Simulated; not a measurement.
## Na$_{3}$Ga under strains and displacements

Theory: DFT PBEsol, scalar-relativistic, plane waves, PAW.

Cutoff 420 eV; k points 10×10×10 on the computed 4-atom cell (Γ-centred); Gaussian smearing, width 0.10 eV; no spin polarisation.

Reference cell:

```xyz
4
Lattice="4.8319 0.0000 0.0000 0.0000 4.8319 0.0000 0.0000 0.0000 4.8319" Properties=species:S:1:pos:R:3 pbc="T T T"
Na    2.4160    0.0000    2.4160
Na    0.0000    2.4160    2.4160
Na    2.4160    2.4160    0.0000
Ga    0.0000    0.0000    0.0000
```

Each variant moves atoms of this cell by the vectors given, if any (Å), and then applies a symmetric strain (tensor components, Cartesian axes). The reference cell isn't relaxed at this level. Energies are per atom at zero smearing, counted from the lowest variant. Pressure is positive in compression.

1. strain (xx yy zz yz xz xy, %) 2.85 2.85 2.85 0.00 0.00 0.00
2. strain (xx yy zz yz xz xy, %) 2.36 2.36 2.36 0.00 0.00 0.00
3. strain (xx yy zz yz xz xy, %) -3.69 -3.69 -3.69 0.00 0.00 0.00

```
variant  ΔE (meV/atom) P (GPa) largest force (eV/Å) gap on mesh (eV) space group
      1              ?        ?                     ?                 ?            ?
      2            8.0    -1.29                  0.00                 0        Pm-3m
      3            0.0     1.18                  0.00                 0        Pm-3m
```

Q: Give the withheld rows.

A:
```tsv
variant	ΔE (meV/atom)	P (GPa)	largest force (eV/Å)	gap on mesh (eV)	space group
1	11.7	-1.41	0.00	0	Pm-3m
```

Run times: 3 timed runs behind this (PBEsol single point; inputs of 4 atoms) took 2.9 to 4.5 s of wall time each, on one thread (processor not recorded). The program was a development build.
